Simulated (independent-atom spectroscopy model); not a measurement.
SrHgAs₂O₇: ion backscattering

Material: SrHgAs₂O₇, density 5.588 g/cm³ (from a DFT-relaxed cell). Simulated ion backscattering from a thin film (Rutherford cross sections with L'Ecuyer screening, mean atomic weights, no energy loss or resonances); ideal resolution, and atoms about as light as the ion give no peak.

Conditions: 2 MeV ⁴He ions, scattering angle 170°.

| energy (keV) | assignment | relative intensity | kinematic factor | cross section (b/sr) |
| --- | --- | --- | --- | --- |
| 725 | O | 6.3 | 0.3625 | 0.0741 |
| 1617 | As | 34.3 | 0.8087 | 1.42 |
| 1668 | Sr | 22.7 | 0.8340 | 1.88 |
| 1848 | Hg | 100.0 | 0.9238 | 8.27 |

Q: How do the shares of the listed intensity compare with the atomic fractions?

A: Hg: 61.2 % of the intensity, 9.1 % of the atoms; As: 21.0 % of the intensity, 18.2 % of the atoms; Sr: 13.9 % of the intensity, 9.1 % of the atoms; O: 3.8 % of the intensity, 63.6 % of the atoms. The Rutherford cross section grows roughly as Z².
